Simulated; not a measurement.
## Hf2N: symmetry broken, then relaxed

Level of theory: DFT PBE, scalar-relativistic, plane waves, PAW. Settings: plane waves to 420 eV, k-mesh 6×6×10 (Γ-centred), Gaussian smearing 0.15 eV. Spin–orbit coupling is left out, which can shift energies with elements as heavy as these. No spin polarisation. Energies are free energies at this smearing, counted from the undisturbed cell; pressure is positive in compression.

Reference structure (relaxed at this level; it needn't be the usual structure):

```
CELL_PARAMETERS angstrom
5.35173 0.00000 0.00000
0.00000 5.35173 0.00000
0.00000 0.00000 3.26194
ATOMIC_POSITIONS crystal
Hf 0.29530 0.29530 0.00000
Hf 0.70470 0.70470 0.00000
Hf 0.79530 0.20470 0.50000
Hf 0.20470 0.79530 0.50000
N 0.00000 0.00000 0.00000
N 0.50000 0.50000 0.50000
```

The atoms are displaced (Å, in the unstrained cell):

```
atom ux uy uz
 Hf1  -0.008   0.059   0.030
 Hf2  -0.008   0.059   0.030
 Hf3  -0.008   0.059   0.030
 Hf4  -0.008   0.059   0.030
  N5   0.016  -0.118  -0.060
  N6   0.016  -0.118  -0.060
```

The atoms are then relaxed in that fixed cell.

Question: Does the relaxation return to the undisturbed structure?

Answer: Yes (up to a choice of domain or origin): same space group and volume, and an energy 0.0 meV/atom from it. The disturbance itself cost 80.3 meV/atom. The final space group reads P4_2/mnm (tolerance 0.05 Å) and the volume changes by 0.00 %.

Final structure:

```xyz
6
Lattice="5.3517 0.0000 0.0000 0.0000 5.3517 0.0000 0.0000 0.0000 3.2619" Properties=species:S:1:pos:R:3 pbc="T T T"
Hf    1.5809    1.5806    3.2619
Hf    3.7708    3.7711    0.0000
Hf    4.2568    1.0952    1.6310
Hf    1.0949    4.2565    1.6309
N     0.0000    0.0000    3.2619
N     2.6758    2.6759    1.6310
```

The relaxation, step by step (energy from the first step):

```
step  ΔE (meV/atom) largest force component (eV/Å) pressure (GPa)
   1            0.0                           2.028             n/a
   2          -58.7                           1.008             n/a
   3          -35.3                           1.584             n/a
   4          -80.3                           0.017             n/a
   5          -80.3                           0.002             n/a
```

Cost: 3 runs of about 16 core-minutes in all, on Arm Neoverse V1 (shared hosts).